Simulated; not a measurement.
The relaxed structure here is a generated cell of Cd: the first start was made by placing the elements on the sites of a structure type, and the end was not matched to a known phase here, so it may be hypothetical. Known forms of Cd include space group No. 194.

The end point of a relaxation of Cd. These are r2SCAN (plane waves to 500 eV, PAW, scalar-relativistic) values and carry that method's errors.

```
CELL_PARAMETERS angstrom
     -3.53364     3.53364     3.53364
      3.53364    -3.53364     3.53364
      3.53364     3.53364    -3.53364
ATOMIC_POSITIONS crystal
  Cd 0.42083 0.42083 0.42083
  Cd 0.50000 0.00000 0.07917
  Cd 0.00000 0.07917 0.50000
  Cd 0.07917 0.50000 0.00000
  Cd 0.92083 0.92083 0.92083
  Cd 0.50000 0.00000 0.57917
  Cd 0.00000 0.57917 0.50000
  Cd 0.57917 0.50000 0.00000
```

Q: Determine the symmetry and give the standard cell with its independent sites.

A: Space group I-43d (No. 220); a = b = c = 7.0673 Å, α = β = γ = 90.00°

```csv
atom,site,symmetry,x,y,z
Cd,16c,.3.,0.2104,0.2104,0.2104
```

This is the AFLOW prototype A_cI16_220_c (as in Li).

Q: Give the shortest distances between elements (the closest pairs, up to four, under 3.6 Å).

A: Cd–Cd 3.03 Å.

The volume per atom is 22.06 Å³, the density is 8.46 g/cm³ and the band gap is zero (metallic). The density of states at the Fermi level comes out as about 0.44 states/eV/atom (0.05 eV Fermi–Dirac broadening, 9×9×9 k-mesh).

No spin polarisation in the result.

The run could not lose the symmetry of its start, so the end can be a saddle point.
